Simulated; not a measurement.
According to r²SCAN in a plane-wave PAW code, KNbO3 in the tetragonal phase (P4mm; Nb on 1b, K on 1a, O on 1b, O on 2c) relaxes to a = 3.975 Å, c = 4.107 Å. K has 12 nearest neighbours from 2.78 Å (cuboctahedral). Its formation energy from the elements is -265 kJ/mol-atom, with no fitted shifts.

The Kohn–Sham gap is 2.00 eV (indirect). The valence maximum lies at A and the conduction minimum at Γ. HSE06 on the same cell gives 2.90 eV. Gap from r²SCAN with spin–orbit coupling: 2.00 eV. Electrons at the band edge weigh 0.29, 0.29, 9.9 mₑ (principal values).

Perturbation theory gives ε∞ = 5.40 (xx = yy), 4.42 (zz). Born charges are Nb +8.11, K +1.14, O -3.29 to -2.67 e. Without the LO–TO term the highest mode at Γ lies at 618 cm⁻¹. Bader charges are Nb +2.86, K +0.84, O -1.25 to -1.20 e.

This is a known high-temperature phase of the composition, computed here at zero pressure and temperature. The cell was relaxed with r²SCAN under the symmetry of its start. At this level the phase is dynamically unstable (imaginary phonons). The run is not spin-polarised. The references are the lowest solids computed at this level, not always the standard phases (solids in place of the gases). Spin–orbit coupling is left out wherever it is not named.

Potentials: the later of the program's two PAW sets.
